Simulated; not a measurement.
CdH2O2 in space group P-3m1 (No. 164; Cd on 1a, H on 2d, O on 2d) at seven volumes, DFT-PBE with PAW potentials, shape and atoms relaxed at each. One row is withheld.

```
V (Å³/atom)  P (GPa)  gap on the k-mesh (eV)
-----------  -------  ----------------------
9.721           3.85                    1.73
10.042          2.19                    1.72
10.362          0.93                    1.71
10.683          0.00                    1.71
11.003         -0.63                    1.71
11.324         -0.98                    1.72
11.644             ?                       ?
```

Task: Fit the shown pressures and predict the withheld one.

Result: P = (3/2)B₀(x^(7/2) − x^(5/2))[1 + (3/4)(B′ − 4)(x − 1)] with x = (V₀/V)^(2/3). Least squares on the six rows gives V₀ = 10.691 Å³/atom, B₀ = 24.7 GPa, B′ = 11.34. At V = 11.644, x = 0.9447 and P = -1.24 GPa. The run itself gave -1.16 GPa.

Task: Do the same for the gap.

Result: A parabola in y = ln(V/V₀) gives E_g = 1.71 + (0.0)y + (3)y² eV; at y = 0.0854 that is 1.73 eV. The run gave 1.72 eV.

The first step of the workflow began from a Materials Project structure, measured or hypothetical; the Crystallography Open Database copy checked does not list it. Its standing as an ambient phase is unchecked. Symmetry was held in the PBE relaxation; whether a distortion lowers the energy is not shown. A crystal of weakly bound layers computed without a dispersion correction: the cell and the soft elastic constants depend strongly on that. Scalar-relativistic: spin–orbit coupling is off unless named, which matters more the heavier the elements.

Potentials: the later of the program's two PAW sets.
